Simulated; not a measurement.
**CaIn2As2: do the settings matter for the field gradients?**

Cell: a COD entry.

Space group P6_3/mmc (No. 194); a = 4.1482, c = 17.7260 Å, γ = 120.00°.

```
site  Wyckoff  site symmetry       x       y       z
  Ca       2a           -3m.  0.0000  0.0000  0.0000
  In       4f            3m.  0.3333  0.6667  0.1720
  As       4f            3m.  0.3333  0.6667  0.6036
```

One atom of each set is listed.

Reference run. Computed with an electronic-structure code: DFT, PBE, plane waves and PAW, scalar-relativistic, 420 eV cutoff, Γ-centred 9×9×2 k-points, Fermi–Dirac smearing 0.05 eV.

Q: The input is changed as follows: `total_charge`: not typed → -1; `scf.algorithm`: not typed → direct_min. What happens to V_zz (10²¹ V/m²) and η?

A: 

| site | V_zz reference | η reference | V_zz changed | η changed |
| --- | --- | --- | --- | --- |
| Ca | 0.40 | 0.00 | 0.42 | 0.00 |
| In | -9.35 | 0.00 | -8.92 | 0.00 |
| As | -4.86 | 0.00 | -5.20 | 0.00 |

The largest change of V_zz is on In, from -9.35 to -8.92. In per cent, |V_zz| changes by -5 on In, +7 on As (all sites that start above 2). The changed cell holds a charge of -1 on a uniform background, so it isn't the neutral crystal. It has an odd number of electrons and no spin polarisation, so the extra carrier is shared by both spins and spread out, where a real one carries spin and can localise. At these positions the changed run has forces up to 0.4 eV/Å, so its atoms aren't at their own equilibrium. SCF iterations: 10 and 7.

On the reference run: The run finds no gap above 0.1 eV (a metal, or nearly one), so the gradients can move by 10 % or more with the k-mesh. Without spin–orbit coupling (the program notes it for In) the gradients can shift by some per cent, and by up to a factor of two, as the program warns.

Time and hardware: of two timed runs behind this (inputs of 10 atoms), the shorter took 44 s of wall time and the longer 4 min, on one thread of Arm Neoverse V1. Launch command: `dft run input.yaml --threads 1 --pin off --max-ram 3072MiB --backend cpu --events-out ev --progress --plain --runs-dir out`. The hosts were shared, so the times are rough. The program was a development build.
